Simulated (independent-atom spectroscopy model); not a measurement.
Sr₂FeRuO₆: electron backscattering and penetration

Material: Sr₂FeRuO₆, density 5.676 g/cm³ (from a DFT-relaxed cell). Monte Carlo simulation with 6000 electron tracks, free-atom Dirac elastic cross sections and the Joy-Luo stopping power; no straggling, secondaries or channelling.

Input settings:

```yaml
task: "sem"
elements: ["Sr", "Fe", "Ru", "O"]
counts: [2, 1, 1, 6]
density: 5.676   # g/cm^3
beam_energy: [3, 15, 20]   # keV
tilt: 30   # deg
```

Beam tilt 30° from the normal.

```
beam (keV)  backscatter coefficient  mean exit energy / beam energy  depth holding 99 % of tracks (nm)  median deposition depth (nm)  radius holding 90 % of exits (nm)
         3                     0.32                            0.69                                 76                            23                                 40
        15                     0.35                            0.71                                970                           290                                580
        20                     0.35                            0.70                               1600                           470                                930
```

Run: 1.2 s of CPU time on 1 thread of Intel(R) Xeon(R) Processor @ 2.60GHz (shared host), peak memory 0.87 GiB.
